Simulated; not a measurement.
Given:

BeAg:
```yaml
crystal:
  lattice:
    - [2.90943, 0.00000, 0.00000]
    - [0.00000, 2.90943, 0.00000]
    - [0.00000, 0.00000, 2.90943]
  atoms:
    - { symbol: Be, position: [0.00000, 0.00000, 0.00000] }
    - { symbol: Ag, position: [0.50000, 0.50000, 0.50000] }
```

This is the PBEsol-relaxed structure.

All from PBEsol in a plane-wave PAW code, unless another level is named. Predict the Debye temperature from the elastic constants.

387 K.

Next, the highest zone-centre frequency?

344 cm⁻¹.

Space group Pm-3m (CsCl type). The start of the workflow was typed in or built on a structure type; neither database checked (COD, Materials Project) lists it. Whether it is the stable phase at ambient conditions was not checked. Symmetry was held in the PBEsol relaxation; of distortions, only those at the zone centre were tested. The run is not spin-polarised. As this level gives no gap, shear constants depend on the k-mesh and smearing (Fermi–Dirac, 0.1 eV here). As this level gives no gap, phonon frequencies hold no LO–TO term and depend on the k-mesh and smearing (Fermi–Dirac, 0.1 eV here).

Potentials: the earlier of the program's two PAW sets. The files were generated under PBE; for other functionals the program regenerates the frozen cores, and for LDA and PBEsol the local potential too.
